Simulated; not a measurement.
The cell whose phonons are given is a generated cell of Ta: the first start was made by placing the elements on the sites of a structure type, and the end was not matched to a known phase here, so it may be hypothetical. Known forms of Ta include space group No. 229.

Phonons of a relaxed structure of Ta by density-functional perturbation theory (low response-accuracy setting, no LO–TO term) at Γ and zone-boundary points with q components 0 or ½ of the primitive reciprocal vectors. These are PBE (plane waves to 420 eV, PAW, scalar-relativistic) values and carry that method's errors. Γ-centred k-mesh 20×20×20, Fermi–Dirac smearing 0.05 eV. The values are rounded to 5 cm⁻¹; in metals and narrow-gap cells they move by 10 % and more with mesh and smearing.

```
CELL_PARAMETERS angstrom
      0.00000     2.59881     4.97859
      1.44237     0.00000     4.97859
      1.44237     2.59881     0.00000
ATOMIC_POSITIONS crystal
  Ta 0.25000 0.25000 0.25000
  Ta 0.00000 0.00000 0.00000
```

Space group Fddd (No. 70), AFLOW prototype A_oF8_70_a.

Q: Is this structure dynamically stable at those wavevectors?

A: No instability shows at these points (nothing beyond 15i cm⁻¹, the threshold used here). Other wavevectors were not sampled, so this does not prove stability.

Q: Give the phonon wavenumbers.

A: 
| q | wavenumbers (cm⁻¹; i marks imaginary) |
|---|---|
| Γ | 0 (×3), 50, 90, 175 |
| L (½, 0, 0) | 100 (×2), 125, 160 (×2), 165 |
| Z (½, ½, 0) | 45 (×2), 60 (×2), 130 (×2) |
| Y (½, 0, ½) | 95 (×2), 135 (×2), 140 (×2) |

No spin polarisation in the result.
